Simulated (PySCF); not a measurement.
## Data sheet of Cl3Ti+ (SMILES [Cl][Ti+]([Cl])[Cl])

**Molecular properties.** Highest occupied level: -16.14 eV (CAM-B3LYP/def2-TZVPD, PySCF) [1]. Highest occupied level: -13.53 eV (PBE/def2-TZVPD, PySCF) [1]. Mean static polarisability: 69.1 bohr³ (CAM-B3LYP/def2-TZVPD, PySCF) [1]. Mean static polarisability: 70.9 bohr³ (PBE/def2-TZVPD, PySCF) [1]. Orbital gap: 7.21 eV (CAM-B3LYP/def2-TZVPD, PySCF) [1]. Orbital gap: 2.76 eV (PBE/def2-TZVPD, PySCF) [1].

[1] gas phase, geometry PBE0-D3(BJ)/def2-SVP.

Each value carries the errors of the level beside it; levels differ from row to row.
